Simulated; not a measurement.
Relaxed-ion elastic tensor of YbSi₂ in space group P6/mmm (No. 191; Yb on 1a, Si on 2d) in GPa (Voigt order), plane-wave PAW LDA; density 7.44 g/cm³, 17.06 Å³ per atom.

```csv
,1,2,3,4,5,6
1,180,115,37.6,0.0,0.0,0.0
2,115,180,37.6,0.0,0.0,0.0
3,37.6,37.6,121,0.0,0.0,0.0
4,0.0,0.0,0.0,75.5,0.0,0.0
5,0.0,0.0,0.0,0.0,75.5,0.0
6,0.0,0.0,0.0,0.0,0.0,32.4
```

Task: Is the crystal mechanically stable?

Result: Yes: the smallest eigenvalue of C is 32.4 GPa.

Task: Work out the Voigt, Reuss and Hill averages.

Result: K_V = 95.8, K_R = 85.2, K_H = 90.5; G_V = 56.1, G_R = 47.3, G_H = 51.7 GPa.

Task: Give Young's modulus, Poisson's ratio, Pugh's ratio and the universal anisotropy index.

Result: E = 9KG/(3K + G) = 130 GPa; ν = 0.26; K/G = 1.75 (near the Pugh limit of 1.75, no verdict); A_U = 5G_V/G_R + K_V/K_R − 6 = 1.05.

Task: Estimate the sound speeds and the Debye temperature.

Result: v_l = √((K + 4G/3)/ρ) = 4630 m/s, v_t = √(G/ρ) = 2640 m/s, mean 2930 m/s; Θ = (h/k)(3n/4πV)^(1/3) v_m = 339 K.

Task: Solve the Christoffel equation for the three sound speeds along x, y, z.

Result: Eigenvalues of C_ijkl n_j n_l equal ρv². In km/s, slowest first: x 2.09, 3.19, 4.92; y 2.09, 3.19, 4.92; z 3.19, 3.19, 4.04.

Task: How much does each axis shrink under pressure?

Result: Linear compressibilities β_i = Σ_j S_ij (j = 1 to 3): x 2.5, y 2.5, z 6.7 per TPa.

The workflow started from a Materials Project entry (that database holds measured and hypothetical structures alike); the Crystallography Open Database files this formula in space group No. 191, but the cells were not matched. Its standing as an ambient phase is unchecked. Symmetry was held in the LDA relaxation; of distortions, only those at the zone centre were tested. No spin polarisation was allowed. The 4f shell is in the valence. No Hubbard U is applied. As this level gives no gap, shear constants depend on the k-mesh and smearing (Fermi–Dirac, 0.1 eV here). Scalar-relativistic: spin–orbit coupling is off unless named, which matters more the heavier the elements.

Potentials: the later of the program's two PAW sets.
